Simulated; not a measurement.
BeSe:
```yaml
crystal:
  lattice:
    - [3.06629, 0.00000, 0.00000]
    - [0.00000, 3.06629, 0.00000]
    - [0.00000, 0.00000, 3.06629]
  atoms:
    - { symbol: Be, position: [0.00000, 0.00000, 0.00000] }
    - { symbol: Se, position: [0.50000, 0.50000, 0.50000] }
```

This is the PBEsol-relaxed structure.

**Question.** All from plane-wave PAW PBEsol, unless another level is named. Predict the electronic character.

**Answer.** metallic (no gap).

**Question.** What about the density of states at the Fermi level?

**Answer.** 0.46 states/eV per atom (mean over ±0.08 eV).

**Question.** Give the gap with spin–orbit coupling.

**Answer.** none (metallic).

Space group Pm-3m (CsCl type). The cell is a constructed one: a structure type filled with these elements; neither database checked (COD, Materials Project) lists it. COD files the formula under space group No. 216, so this cell is another polymorph or a model. Whether it is the stable phase at ambient conditions was not checked. Symmetry was held in the PBEsol relaxation. At this level the phase is dynamically unstable (imaginary phonons). Spin–orbit coupling is left out wherever it is not named.

Potentials: the earlier of the program's two PAW sets. The files were generated under PBE; for other functionals the program regenerates the frozen cores, and for LDA and PBEsol the local potential too.
